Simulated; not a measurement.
Relaxed PbS (rock salt):

```
PbS
1.0
    0.00000     6.00918     6.00918
    3.00459     3.00459     6.00918
    3.00459     3.00459     0.00000
Pb S
2 2
Direct
  0.00000   0.00000   0.00000
  0.50000   0.00000   0.00000
  0.00000   0.50000   0.50000
  0.50000   0.50000   0.50000
```

A phonon eigenvector at X = (0.5, 0.5, 0.0) is frozen into this cell: atom i moves by Q times the vector below, so Q is the largest atomic displacement, in Å. The cell is held. It is one choice among 2 degenerate patterns. (q is in reciprocal vectors of the primitive cell; the cell shown is doubled to hold the pattern.)

| atom | x | y | z |
|---|---|---|---|
| Pb1 | 0.000 | -1.000 | 0.000 |
| Pb2 | 0.000 | 1.000 | 0.000 |
| S3 | 0.000 | -0.088 | 0.000 |
| S4 | 0.000 | 0.088 | 0.000 |

Method: PBE (plane waves to 420 eV, PAW, scalar-relativistic). k mesh 10×10×10 (Γ-centred), Fermi-Dirac smearing 0.05 eV. The energy includes the smearing's −TS. PbS was relaxed with its symmetry unable to fall. Spin-orbit coupling is left out, though Pb is heavy. The relaxation of PbS began in P3_121 and ended in this group. ΔE is measured from the undisplaced structure.

```csv
Q (Å),ΔE (meV/cell)
-0.1000,10.8
-0.0833,7.3
-0.0667,withheld
-0.0500,2.5
-0.0333,1.1
-0.0167,0.3
0.0000,0.0
0.0167,0.3
0.0333,1.1
0.0500,2.5
0.0667,withheld
0.0833,7.3
0.1000,10.8
```

Problem. Fit an even polynomial form (powers 2, 4) to the given rows and predict ΔE at Q = 0.0667.

Solution. Least squares on the 11 given rows: ΔE = (982.0)·Q² + (9846)·Q⁴, in meV/cell with Q in Å; root-mean-square residual 0.01 meV/cell. At 0.0667 the fit gives 4.6 meV/cell; the calculation gives 4.6 meV/cell, the same to the digits shown. The quadratic term alone would give 4.4 meV/cell.

(A displaced cell: forces are minus the slopes of the energy, force constants its curvatures, and phonons follow from these.)
